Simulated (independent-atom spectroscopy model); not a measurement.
**Electron backscattering and penetration of ZnH₄Br₂O₂**

Material: ZnH₄Br₂O₂, density 2.916 g/cm³ (from a DFT-relaxed cell). Monte Carlo simulation with 6000 electron tracks, free-atom Dirac elastic cross sections and the Joy-Luo stopping power; no straggling, secondaries or channelling.

Input settings:

```yaml
task: "sem"
elements: ["Zn", "H", "Br", "O"]
counts: [1, 4, 2, 2]
density: 2.916   # g/cm^3
beam_energy: [2, 7, 50]   # keV
tilt: 45   # deg
```

Beam tilt 45° from the normal.

```tsv
beam (keV)	backscatter coefficient	mean exit energy / beam energy	depth holding 99 % of tracks (nm)	median deposition depth (nm)	radius holding 90 % of exits (nm)
2	0.37	0.68	77	20	45
7	0.39	0.72	520	140	310
50	0.41	0.74	14000	4000	8300
```

Run: 1.5 s of CPU time on 1 thread of Intel(R) Xeon(R) Processor @ 2.60GHz (shared host), peak memory 0.87 GiB.
